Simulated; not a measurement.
CdGeAs₂ (chalcopyrite)

```xyz
8
Lattice="-2.9906 2.9906 5.6492 2.9906 -2.9906 5.6492 2.9906 2.9906 -5.6492" Properties=species:S:1:pos:R:3 pbc="T T T"
Cd     0.0000     2.9906     2.8246
Cd     0.0000     0.0000     0.0000
Ge     2.9906     0.0000     2.8246
Ge     0.0000     0.0000     5.6492
As     1.4953     1.6669    -1.4123
As     1.4953     1.3238     4.2369
As     4.3144     1.4953     1.4123
As    -1.3238     1.4953     7.0614
```

This relaxed cell (volume V₀) is scaled evenly in all directions, its shape held. The atoms relax within the cell's symmetry.

These are r2SCAN (plane waves to 500 eV, PAW, scalar-relativistic) values and carry that method's errors. k mesh 8×8×8 (Γ-centred), Fermi-Dirac smearing 0.05 eV. Energies are smeared free energies. Stress and pressure are positive under compression. With the shape held, the modulus is that of even scaling; a crystal free to change shape is softer. CdGeAs2 was relaxed with its symmetry unable to fall. Relaxed CdGeAs2 has the space group of a phase filed in the COD or a table of measured cells, and wasn't matched to it further. ΔE is measured from the relaxed starting cell.

```tsv
V (Å³/atom)	ΔE (meV/atom)
23.747	19.6
24.050	withheld
24.353	6.7
24.656	2.9
24.959	0.7
25.262	0.0
25.565	0.7
25.869	2.6
26.172	5.8
26.475	10.2
26.778	15.5
```

Fit a third-order Birch-Murnaghan form (E₀, V₀, B₀, B₀′ free) to the given rows and predict ΔE at V = 24.050.

Least squares on the 10 given rows: ΔE = E₀ + (9V₀B₀/16)·y²·[2 + (B₀′ − 4)y], y = (V₀/V)^(2/3) − 1, with V₀ = 25.262 Å³/atom, B₀ = 61.29 GPa (160.2 GPa = 1 eV/Å³; the term in eV is multiplied by 1000), B₀′ = 4.83, E₀ = -0.01 meV/atom; root-mean-square residual 0.03 meV/atom. At 24.050 the fit gives 12.2 meV/atom; the calculation gives 12.3 meV/atom, so the interpolation is off by -0.1 (-0.8 %). For the pressure the fit gives 3.39 GPa against the computed 3.39 GPa.

(Under strain, the slope of the energy per volume gives the stress and its curvature an elastic modulus.)
